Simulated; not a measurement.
Given:

NaCl:
Space group Pm-3m (No. 221); a = 3.3689 Å, b = 3.3689 Å, c = 3.3689 Å, α = 90.00°, β = 90.00°, γ = 90.00°

| atom | site | symmetry | x | y | z |
|---|---|---|---|---|---|
| Na | 1a | m-3m | 0.0000 | 0.0000 | 0.0000 |
| Cl | 1b | m-3m | 0.5000 | 0.5000 | 0.5000 |

This is the LDA-relaxed structure.

Q: All from plane-wave PAW LDA, unless another level is named. Give the static dielectric constant ε0 (ions relaxed, cell fixed).

A: 12.7.

Q: Give the Born charges (a third of the trace).

A: Na +1.17, Cl -1.17 e.

Q: What about the electronic dielectric constant ε∞ (DFPT)?

A: 2.89.

This is a known high-pressure phase of the composition, computed here at zero pressure and temperature. Symmetry was held in the LDA relaxation. At this level the phase is dynamically unstable (imaginary phonons).

Potentials: the earlier of the program's two PAW sets. The files were generated under PBE; for other functionals the program regenerates the frozen cores, and for LDA and PBEsol the local potential too.
